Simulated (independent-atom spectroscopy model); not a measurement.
# Mg₂Tl: photoelectron survey

Material: Mg₂Tl, density 6.066 g/cm³ (from a DFT-relaxed cell). Simulated survey. Each area is atoms × Dirac-Hartree-Slater cross section × dipole angular factor (unpolarised light) × TPP-2M mean free path, with flat transmission and tabulated elemental binding energies, so there are no chemical shifts. The TPP-2M gap parameter is set to 0, which shortens the paths if the solid is an insulator. At this photon energy non-dipole terms are ignored and TPP-2M is extrapolated. Listed are full shells bound by more than 14 eV, with kinetic energy above 150 eV and area above 1 % of the strongest (a doublet is listed only if both partners pass the cuts on binding and kinetic energy, and then whole if its stronger partner passes 1 %); Auger lines and the 2s levels of N, O and F are left out, and shallow levels are bands in real solids.

Conditions: photon energy 5414.7 eV, 54.7° between source and analyser.

| binding energy (eV) | assignment | relative intensity |
| --- | --- | --- |
| 73.5 | Tl 5p3/2 | 5.2 |
| 88.6 | Mg 2s | 1.7 |
| 94.6 | Tl 5p1/2 | 2.8 |
| 117.8 | Tl 4f7/2 | 5.5 |
| 122.2 | Tl 4f5/2 | 4.4 |
| 136.0 | Tl 5s | 2.6 |
| 385.0 | Tl 4d5/2 | 27.4 |
| 405.7 | Tl 4d3/2 | 20.4 |
| 609.5 | Tl 4p3/2 | 26.1 |
| 720.5 | Tl 4p1/2 | 13.4 |
| 846.2 | Tl 4s | 10.5 |
| 1303.0 | Mg 1s | 24.5 |
| 2389.0 | Tl 3d5/2 | 100.0 |
| 2485.0 | Tl 3d3/2 | 72.2 |
| 2957.0 | Tl 3p3/2 | 62.7 |
| 3416.0 | Tl 3p1/2 | 25.5 |
| 3704.0 | Tl 3s | 15.4 |
